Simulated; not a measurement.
This cell of MgO (rock salt) is off equilibrium:

```yaml
crystal:
  lattice:
    - [0.00000, 2.10928, 2.27802]
    - [2.10928, 0.00000, 2.27802]
    - [2.10928, 2.10928, 0.00000]
  atoms:
    - { symbol: Mg, position: [0.50000, 0.50000, 0.50000] }
    - { symbol: O, position: [0.00000, 0.00000, 0.00000] }
```

Computed with PBE (plane waves to 420 eV, PAW, scalar-relativistic). k mesh 13×13×13 (Γ-centred), Fermi-Dirac smearing 0.05 eV. E stands for the smeared free energy. Stress and pressure are positive under compression. MgO was relaxed with its symmetry unable to fall. The relaxation of MgO began in P3_121 and ended in Fm-3m, the cubic cell before the strain.

Q: What is the stress tensor (GPa)?

A: 
```
   -2.7      0.0      0.0
    0.0     -2.7      0.0
    0.0      0.0    -11.2
```
The pressure, a third of the trace, is -5.5 GPa.

Q: It is the relaxed cell deformed to V/V₀ = 1.053, (c/a)/(c/a)₀ = 1.080, c along z, fractional positions held. What is its energy relative to the relaxed cell?

A: 26.0 meV/atom.

(A scan under strain: stresses follow from slopes of the energy per volume, elastic moduli from its curvatures.)
